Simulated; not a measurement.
Relaxed Mg2Sn (antifluorite type, space group Fm-3m):

```xyz
3
Lattice="0.0000 3.4080 3.4080 3.4080 0.0000 3.4080 3.4080 3.4080 0.0000" Properties=species:S:1:pos:R:3 pbc="T T T"
Sn     0.0000     0.0000     0.0000
Mg     1.7040     1.7040     1.7040
Mg     5.1120     5.1120     5.1120
```

In this cell atom 1 (Sn, nearest neighbour Mg at 2.951 Å; its periodic images, 4.8 Å or more away, move with it) is moved by u·(1.000, 0.000, 0.000) + v·(0.000, 1.000, 0.000); the rest is frozen.

The numbers are results of PBE (plane waves to 420 eV, PAW, scalar-relativistic), not measurements. k mesh 10×10×10 (Γ-centred), Fermi-Dirac smearing 0.05 eV. The energy includes the smearing's −TS. With partly filled bands, energies and forces of such displacements shift with the k mesh and the smearing. At this level the bands of Mg2Sn touch or barely overlap; measurements give the solid a gap. Mg2Sn was relaxed with its symmetry unable to fall. The PAW data are the program's earlier set. The last digit holds for this mesh only.

Changes of ΔE (meV/cell) from the point u = 0.000 Å, v = 0.000 Å when one coordinate moves alone (two changes are said to add if the coupling is within 5 % of the smaller one, nearly so within 20 %):

```json
[
 {"point": "u = 0.000 Å, v = -0.440 Å", "change": "398.8"},
 {"point": "u = 0.000 Å, v = -0.293 Å", "change": "180.1"},
 {"point": "u = 0.000 Å, v = -0.147 Å", "change": "45.5"},
 {"point": "u = -0.440 Å, v = 0.000 Å", "change": "398.8"},
 {"point": "u = -0.293 Å, v = 0.000 Å", "change": "180.1"},
 {"point": "u = -0.147 Å, v = 0.000 Å", "change": "45.5"},
 {"point": "u = 0.147 Å, v = 0.000 Å", "change": "45.5"},
 {"point": "u = 0.293 Å, v = 0.000 Å", "change": "180.1"},
 {"point": "u = 0.440 Å, v = 0.000 Å", "change": "398.8"},
 {"point": "u = 0.000 Å, v = 0.147 Å", "change": "45.5"},
 {"point": "u = 0.000 Å, v = 0.293 Å", "change": "180.1"},
 {"point": "u = 0.000 Å, v = 0.440 Å", "change": "398.8"}
]
```

Problem. What is the change at u = -0.293 Å, v = -0.147 Å, where both move, and how far is it from the sum?

Solution. The sum of the single changes is 180.1 + (45.5) = 225.6; the calculation gives 235.5, so the coupling contributes 9.9 (over 20 % of the smaller single change, not additive).

Problem. What is the change at u = -0.147 Å, v = -0.440 Å, where both move, and how far is it from the sum?

Solution. The sum of the single changes is 45.5 + (398.8) = 444.3; the calculation gives 466.3, so the coupling contributes 22.0 (over 20 % of the smaller single change, not additive).

(For displaced atoms, the force is minus the slope of the energy, and its curvature is a force constant, which sets phonon frequencies.)
